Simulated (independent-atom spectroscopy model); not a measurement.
## X-ray reflectivity of Si₃N₄ / Rh / Si / Bi₂Se₃ / GaAs

Calculated: specular X-ray reflectivity by Parratt recursion with Névot-Croce roughness and Henke factors; no beam divergence or background; θ is the grazing angle of incidence, not 2θ. Photon energy 6930.3 eV; layers from the top.

```tsv
layer	density (g/cm³)	thickness (nm)	roughness of its top (nm)
Si₃N₄	2.97	1.93	0.64
Rh	11.18	44.8	0.64
Si	2.29	43.2	0.11
Bi₂Se₃	6.11	3.16	0.55
GaAs	5.32	substrate	0.81
```

(θ (°), log₁₀ R): (0.060, -0.01), (0.070, -0.01), (0.080, -0.01), (0.090, -0.01), (0.100, -0.01), (0.110, -0.01), (0.120, -0.02), (0.130, -0.02), (0.140, -0.02), (0.150, -0.02), (0.160, -0.02), (0.170, -0.02), (0.180, -0.03), (0.190, -0.03), (0.200, -0.03), (0.210, -0.03), (0.220, -0.03), (0.230, -0.03), (0.240, -0.04), (0.250, -0.04), (0.260, -0.04), (0.270, -0.04), (0.280, -0.05), (0.290, -0.05), (0.300, -0.05), (0.310, -0.05), (0.320, -0.06), (0.330, -0.06), (0.340, -0.06), (0.350, -0.07), (0.360, -0.07), (0.370, -0.08), (0.380, -0.08), (0.390, -0.09), (0.400, -0.09), (0.410, -0.10), (0.420, -0.11), (0.430, -0.11), (0.440, -0.12), (0.450, -0.13)

Away from its ends the grid shows no minima deeper than 0.02 in log₁₀ R, and log₁₀ R is -0.1 at 0.45°.
